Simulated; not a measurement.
A plane-wave DFT run (scalar-relativistic PAW potentials unless the input names others): input and command.

```yaml
crystal:
  lattice:
    - [4.0540965821, 0.0, 0.0]
    - [-2.0270482911, 3.5109506295, 0.0]
    - [0.0, 0.0, 6.1579920693]
  atoms:
    - { symbol: Si, position: [0.6666666667, 0.3333333333, 0.8746386442] }
    - { symbol: Si, position: [0.3333333333, 0.6666666667, 0.3746386442] }
    - { symbol: Ge, position: [0.6666666667, 0.3333333333, 0.5003603558] }
    - { symbol: Ge, position: [0.3333333333, 0.6666666667, 0.0003603558] }
basis:
  ecutwfc: 420
kpoints:
  mp_grid: { grid: [12, 12, 6] }
hamiltonian:
  xc: pbe
scf:
  occupations: { method: gaussian, width: 0.03 }
  convergence: { dr2_threshold: 1.0e-20 }
  max_iter: 75
output:
  forces: true
  eigenvalues: true
  stress: true
```

```bash
dft run input.yaml --threads 1 --pin off --max-ram 2560MiB --backend cpu --events-out ev --progress --plain --runs-dir out
```

Abridged log:
```
Pseudopotentials: kind: paw
Pseudopotential: Si, paw, valence charge 4, recommended cutoff 420 eV (normal)
Pseudopotential: Ge, paw, valence charge 14, recommended cutoff 420 eV (normal)
Functional definition: PBE
Crystal: 4 atoms, lattice volume = 87.651 Å³
Basis set: ecut = 420 eV, 1725 PW (Γ), exchange–correlation on 60×60×90 points (8 copies of the dense FFT grid, shifted against one another)
Bands: 22, of which v1, the nominal top of the filled ones, is band 18 counted from 1 (17 counted from 0)
Symmetry: 12 space group operations
Space group: P63mc (ITA 186), of the structure as read, at distance tolerance 4.4e-5 Å
k-points: 76 of 864 (time reversal used)
Initial density: superposition of atomic densities (neutral atoms: chi_scale 0, normalization atom), corrected by the library's trained network
Initial wavefunctions: pseudopotential atomic-orbital guess
Functional: x = pbe(κ = 0.804, μ = 0.21951497), c = pbe(β = 0.06672455)
SCF iter   1: F=—  HF=-9861.172589 eV  |F-HF|=—  |Δ(HF+E_count)|=         —  Δρ=9.08e-4  dr2=9.23e-4  ethr=1.77e-3  ⟨swp⟩=6.2  Hψ=8193  notcnv=0
SCF iter   2: F=—  HF=-9861.171685 eV  |F-HF|=—  |Δ(HF+E_count)|=   9.04e-4  Δρ=7.45e-4  dr2=3.73e-4  ethr=2.56e-6  ⟨swp⟩=2.0  Hψ=3675  notcnv=0
SCF iter   3: F=—  HF=-9861.171592 eV  |F-HF|=—  |Δ(HF+E_count)|=   9.23e-5  Δρ=2.84e-4  dr2=7.61e-5  ethr=1.04e-6  ⟨swp⟩=2.0  Hψ=2980  notcnv=0
SCF iter   4: F=—  HF=-9861.171600 eV  |F-HF|=—  |Δ(HF+E_count)|=   7.30e-6  Δρ=1.09e-4  dr2=6.73e-6  ethr=2.11e-7  ⟨swp⟩=2.0  Hψ=2280  notcnv=0
SCF iter   5: F=—  HF=-9861.171593 eV  |F-HF|=—  |Δ(HF+E_count)|=   6.77e-6  Δρ=2.81e-5  dr2=5.66e-7  ethr=1.87e-8  ⟨swp⟩=2.0  Hψ=3040  notcnv=0
SCF iter   6: F=—  HF=-9861.171592 eV  |F-HF|=—  |Δ(HF+E_count)|=   1.07e-6  Δρ=5.19e-6  dr2=1.62e-8  ethr=1.57e-9  ⟨swp⟩=2.0  Hψ=3034  notcnv=0
SCF iter   7: F=—  HF=-9861.171592 eV  |F-HF|=—  |Δ(HF+E_count)|=   2.42e-8  Δρ=1.08e-6  dr2=1.32e-9  ethr=4.50e-11  ⟨swp⟩=2.0  Hψ=3039  notcnv=0
SCF iter   8: F=—  HF=-9861.171592 eV  |F-HF|=—  |Δ(HF+E_count)|=   3.71e-9  Δρ=3.52e-7  dr2=8.89e-11  ethr=3.67e-12  ⟨swp⟩=3.0  Hψ=3075  notcnv=0
SCF iter   9: F=—  HF=-9861.171592 eV  |F-HF|=—  |Δ(HF+E_count)|=  1.96e-10  Δρ=9.45e-8  dr2=6.31e-12  ethr=2.47e-13 (applied; sched 1.00e-12)  ⟨swp⟩=3.0  Hψ=3118  notcnv=0
SCF iter  10: F=—  HF=-9861.171592 eV  |F-HF|=—  |Δ(HF+E_count)|=  3.64e-12  Δρ=1.22e-8  dr2=2.34e-13  ethr=1.75e-14 (applied; sched 1.00e-12)  ⟨swp⟩=2.0  Hψ=3029  notcnv=0
SCF iter  11: F=—  HF=-9861.171592 eV  |F-HF|=—  |Δ(HF+E_count)|=    0.00e0  Δρ=2.87e-9  dr2=9.33e-15  ethr=6.50e-16 (applied; sched 1.00e-12)  ⟨swp⟩=2.0  Hψ=2284  notcnv=0
SCF iter  12: F=—  HF=-9861.171592 eV  |F-HF|=—  |Δ(HF+E_count)|=    0.00e0  Δρ=4.81e-10  dr2=1.79e-16  ethr=2.59e-17 (applied; sched 1.00e-12)  ⟨swp⟩=2.0  Hψ=2280  notcnv=0
SCF iter  13: F=—  HF=-9861.171592 eV  |F-HF|=—  |Δ(HF+E_count)|=    0.00e0  Δρ=1.06e-10  dr2=7.38e-18  ethr=9.19e-19 (applied; sched 1.00e-12)  ⟨swp⟩=2.0  Hψ=3044  notcnv=0
SCF iter  14: F=—  HF=-9861.171592 eV  |F-HF|=—  |Δ(HF+E_count)|=    0.00e0  Δρ=1.92e-11  dr2=2.50e-19  ethr=9.19e-19 (applied; sched 1.00e-12)  ⟨swp⟩=1.0  Hψ=1672  notcnv=0
SCF iter  15: F=-9861.171592 eV  HF=-9861.171592 eV  |F-HF|=0.00e0  |Δ(HF+E_count)|=    0.00e0  Δρ=3.76e-12  dr2=9.13e-21  ethr=1.00e-12  ⟨swp⟩=1.0  Hψ=3648  notcnv=0
the search or the solves at the SCF's close seem to have found levels that the self-consistency loop had missed (the run counts 1). By its estimate they hold under 1e-12 electrons; where the run keeps them, the occupations were computed again with them
SCF 1 converged in 15 iterations: F = -9861.171592 eV  dr2 = 9.13e-21
SCF converged after 15 iterations
Free energy (F): -9861.171592 eV
Harris-Foulkes:  -9861.171592 eV  (|F-HF|=0.00e0)
Internal energy: -9861.171518 eV  (E = F + TS)
E sigma→0 (E₀):  -9861.171555 eV
Entropy (-TS):   -0.000074 eV (-0.018 meV/atom)
Fermi energy:    7.295426 eV
--- Forces (eV/Å), atoms counted from 1 ---
  atom   1  Si     0.00000000     0.00000000     0.99660115
  atom   2  Si     0.00000000     0.00000000     0.99660115
  atom   3  Ge     0.00000000     0.00000000    -0.99660099
  atom   4  Ge     0.00000000     0.00000000    -0.99660099
--- Stress (GPa, compression-positive) ---
       -4.903611       0.000000       0.000000
        0.000000      -4.903611       0.000000
        0.000000       0.000000      12.875509
  P = ⅓ Tr σ = 1.0228 GPa (10.228 kbar)
```

One setting here is needlessly strict: a threshold far tighter than needed (scf.convergence.dr2_threshold: not typed → 1e-20). It leaves the result as it was and can only cost iterations: the run converged in 15 SCF iterations (reference: 6) with an energy at zero smearing within 0.01 meV/atom of the reference's, pressure 1.02 GPa, largest force 0.997 eV/Å, no gap on the mesh. A reference run from the same start on usual settings converged with pressure 1.02 GPa, largest force 0.997 eV/Å, no gap on the mesh.

The run took 7.5 s on 1 thread of AMD EPYC 9R45 96-Core Processor (Zen 5), on a shared host, peak memory 0.42 GiB.